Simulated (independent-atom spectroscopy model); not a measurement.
X-ray reflectivity of TaN / MoSe₂ / MgO

Calculated: specular X-ray reflectivity by Parratt recursion with Névot-Croce roughness and Henke factors; no beam divergence or background; θ is the grazing angle of incidence, not 2θ. Photon energy 8047.8 eV; layers from the top.

```tsv
layer	density (g/cm³)	thickness (nm)	roughness of its top (nm)
TaN	12.99	2.37	0.51
MoSe₂	6.22	26.7	0.71
MgO	3.58	substrate	0.77
```

(θ (°), log₁₀ R): (0.080, -0.01), (0.110, -0.02), (0.140, -0.02), (0.170, -0.03), (0.200, -0.04), (0.230, -0.05), (0.260, -0.06), (0.290, -0.08), (0.320, -0.12), (0.350, -0.37), (0.380, -0.62), (0.410, -0.68), (0.440, -1.01), (0.470, -1.03), (0.500, -1.01), (0.530, -1.19), (0.560, -1.40), (0.590, -1.38), (0.620, -1.37), (0.650, -1.50), (0.680, -1.69), (0.710, -1.73), (0.740, -1.70), (0.770, -1.76), (0.800, -1.91), (0.830, -2.05), (0.860, -2.06), (0.890, -2.05), (0.920, -2.14), (0.950, -2.29), (0.980, -2.40), (1.010, -2.40), (1.040, -2.41), (1.070, -2.51), (1.100, -2.67), (1.130, -2.76), (1.160, -2.77), (1.190, -2.79), (1.220, -2.90), (1.250, -3.06), (1.280, -3.15), (1.310, -3.16), (1.340, -3.19), (1.370, -3.31), (1.400, -3.47), (1.430, -3.56), (1.460, -3.57), (1.490, -3.61), (1.520, -3.73), (1.550, -3.89), (1.580, -3.97), (1.610, -3.97), (1.640, -4.02), (1.670, -4.14), (1.700, -4.29), (1.730, -4.35), (1.760, -4.34), (1.790, -4.38), (1.820, -4.49), (1.850, -4.61)

The reflectivity stays below one half from 0.35° on. Away from its ends the grid shows 2 minima deeper than 0.02 in log₁₀ R, and log₁₀ R is -4.6 at 1.85°.
